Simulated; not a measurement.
Data:

K2PdBr4:
```cif
data_Br4K2Pd
_chemical_formula_sum 'K2 Pd1 Br4'
_space_group_name_H-M_alt 'P4/mmm'
_space_group_IT_number 123
_space_group_name_Hall '-P 4 2'
_cell_length_a 7.34303
_cell_length_b 7.34303
_cell_length_c 4.29339
_cell_angle_alpha 90.000
_cell_angle_beta 90.000
_cell_angle_gamma 90.000
loop_
_atom_site_label
_atom_site_type_symbol
_atom_site_symmetry_multiplicity
_atom_site_Wyckoff_symbol
_atom_site_fract_x
_atom_site_fract_y
_atom_site_fract_z
_atom_site_occupancy
K1 K 2 e 0.00000 0.50000 0.50000 1
Pd1 Pd 1 a 0.00000 0.00000 0.00000 1
Br1 Br 4 j 0.23422 0.23422 0.00000 1
```

This is the PBEsol-relaxed structure.

**Question.** All from DFT-PBEsol with PAW potentials, unless another level is named. Estimate the Born charges (a third of the trace).

**Answer.** K +1.18, Pd +0.43, Br -0.70 e.

**Question.** What about the Bader charges?

**Answer.** K +0.83, Pd +0.34, Br -0.50 e.

**Question.** What about the electronic dielectric constant ε∞ (DFPT)?

**Answer.** 3.47 (xx = yy), 2.63 (zz).

The first step of the workflow began from a Materials Project structure, measured or hypothetical; the Crystallography Open Database files this formula in space group No. 123, but the cells were not matched. Whether it is the stable phase at ambient conditions was not checked. The cell was relaxed with PBEsol under the symmetry of its start; its stability against distortions is not shown here. No spin polarisation was allowed. Spin–orbit coupling is left out wherever it is not named.

Potentials: the later of the program's two PAW sets.
